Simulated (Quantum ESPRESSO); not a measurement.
Cs2LiYCl6, space group I4/mmm (No. 139):

```
Cs2LiYCl6
1.0
    0.00000     5.26069     5.42011
    5.26069     0.00000     5.42011
    5.26069     5.26069     0.00000
Cs Li Y Cl
2 1 1 6
Direct
  0.75000   0.75000   0.75000
  0.25000   0.25000   0.25000
  0.50000   0.50000   0.50000
  0.00000   0.00000   0.00000
  0.74869   0.25131   0.25131
  0.25131   0.74869   0.74869
  0.25131   0.74869   0.25131
  0.74869   0.25131   0.74869
  0.24448   0.24448   0.75552
  0.75552   0.75552   0.24448
```
The cell was made here from a computed Materials Project entry: strained by +2 % along the cube axis and by -1 % across it, atoms relaxed (PBE without dispersion, pw.x of a modified build of Quantum ESPRESSO, symmetry kept). The parent is Cs2LiYCl6 in Fm-3m; whether this form has been observed was not checked. Stability against distortions was not tested. The run has no spin polarisation.

```tsv
site	Wyckoff letter	site symmetry
Cs	d	-4m2
Li	b	4/mmm
Y	a	4/mmm
Cl1	h	m2m
Cl2	e	4mm
```

Cores are frozen. Against all-electron runs on small test molecules, this scheme's |Vzz| missed by −3 to −9 % on Cl.

Where does symmetry force the field gradient to vanish or to be axial, and what does PBE PAW (JTH datasets; density from pw.x of Quantum ESPRESSO, gradients reconstructed from it by a script) give?


| site | by symmetry | Vzz (a.u.) | η_Q |
|---|---|---|---|
| Cs | axial, η = 0 (an axis of order 3 or more) | under 0.02 | – |
| Li | axial, η = 0 (an axis of order 3 or more) | under 0.02 | – |
| Y | axial, η = 0 (an axis of order 3 or more) | under 0.02 | – |
| Cl1 | η is free | 0.519 | 0.08 |
| Cl2 | axial, η = 0 (an axis of order 3 or more) | 0.485 | 0.00 |
